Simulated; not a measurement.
The slice is one period of a {110} plane through atoms; its size isn't given.

All values below come from r2SCAN (plane waves to 500 eV, PAW, scalar-relativistic). Inside the PAW spheres the values are not all-electron values, and peaks at nuclei hang on which shells count as valence.

```
|9999998866554433332222222222223333445566889999|
|9999887766554433222222222222222233445566778899|
|8888776655443333222211111111222233334455667788|
|7766665544443322221111111111112222334444556666|
|5555554444332222111100000000111122223344445555|
|4444443333222211110000000000001111222233334444|
|3333333322221111110000000000001111112222333333|
|2222222222111111000000000000000011111122222222|
|2222222211111100000000000000000000111111222222|
|1111111111110000000000000000000000001111111111|
|1111111111110000000000000000000000001111111111|
|1111111100000000000000111100000000000000111111|
|0000000000000011111111111111111111000000000000|
|0000000000111111111122222222111111111100000000|
|0000000011111122222222222222222222111111000000|
|0000000011112222223333333333332222221111000000|
|0000001111222233333344444444333333222211110000|
|0000111122223333444444555544444433332222111100|
|0000112222333344445555555555554444333322221100|
|1111112233334455555566666666555555443333221111|
|1111222233444455666677777777666655444433222211|
|1122223333445555667788999988776655554433332222|
|2222223344445566668899999999886666554444332222|
|2222333344445566778899999999887766554444333322|
|3333333344445566668899999999886666554444333333|
|4444444444445555667788999988776655554444444444|
|5555554444445555666677777777666655554444445555|
|7766665555444455556666666666665555444455556666|
|8888776655554444555555555555555544445555667788|
|9999887766554444444444555544444444445566778899|
|9999998866554444444444444444444444445566889999|
|9999998877554433333333333333333333445577889999|
```
Scale: ten equal steps from -2.29 (start of '0') to 1.32 (end of '9'), in the order '0123456789'. Values: log₁₀ of the valence density in e/Å³. The map has 23 points along u (two characters each, u = 0 at the left) and 32 along v (v = 0 in the bottom row). The scale is logarithmic, as a density can span decades between atoms and voids.

```
|xxxxxx##++--::....::--====--::....::--++##xxxx|
|xxxx##**++--::....................::--++**##xx|
|####**++==::::....            ....::::==++**##|
|++++==----::::..                ..::::----==++|
|------::::::....                ....::::::----|
|::::::........                    ........::::|
|..........                            ........|
|....                                        ..|
|                                              |
|                                              |
|                                              |
|                                              |
|                                              |
|                  ............                |
|              ..::----====----::..            |
|            ::--++****####****++--::          |
|        ..::==**##%%@@@@@@@@%%##**==::..      |
|      ..::++##%%@@@@@@@@@@@@@@@@%%##++::..    |
|      ::==##%%@@@@@@@@@@@@@@@@@@@@%%##==::    |
|      --**%%@@@@@@%%%%%%%%%%%%@@@@@@%%**--    |
|    ..==##@@@@@@%%%%##****##%%%%@@@@@@##==..  |
|    ..==##@@@@%%%%**==xxxx==**%%%%@@@@##==..  |
|    ..==%%@@@@%%##++xxxxxxxx++##%%@@@@%%==..  |
|......--##@@@@%%##==xxxxxxxx==##%%@@@@##--....|
|......::++@@@@%%##++xxxxxxxx++##%%@@@@++::....|
|::......--##@@@@%%**==xxxx==**%%@@@@##--......|
|----::..::==%%@@%%%%##****##%%%%@@%%==::..::--|
|++++==::..::**@@@@%%%%%%%%%%%%@@@@++::..::==++|
|####**==::..--##@@@@@@@@@@@@@@@@##--..::==**##|
|xxxx##**==::..==##@@@@@@@@@@@@##==..::==**##xx|
|xxxxxx##++::..::==##%%@@@@%%##==::..::++##xxxx|
|xxxxxx##++--....::==**####**==::....--++##xxxx|
```
Scale: ten equal steps from 0.00 (start of ' ') to 0.73 (end of '@'), in the order ' .:-=+*#%@'. Values: electron localisation function (ELF). The map has 23 points along u (two characters each, u = 0 at the left) and 32 along v (v = 0 in the bottom row). Points within 0.5 Å of a nucleus are blanked (x), as the pseudised field means little there.

**Question.** Which relaxed crystal do these maps come from?
A) AgI (zinc blende)
B) GaAs (zinc blende)
C) InAs (zinc blende)

**Answer.** A, AgI (zinc blende). Atoms on the slice: I at (0.50, 0.25); Ag at (0.00, 0.00)

All were relaxed with their symmetry unable to fall. Spin-orbit coupling is left out.
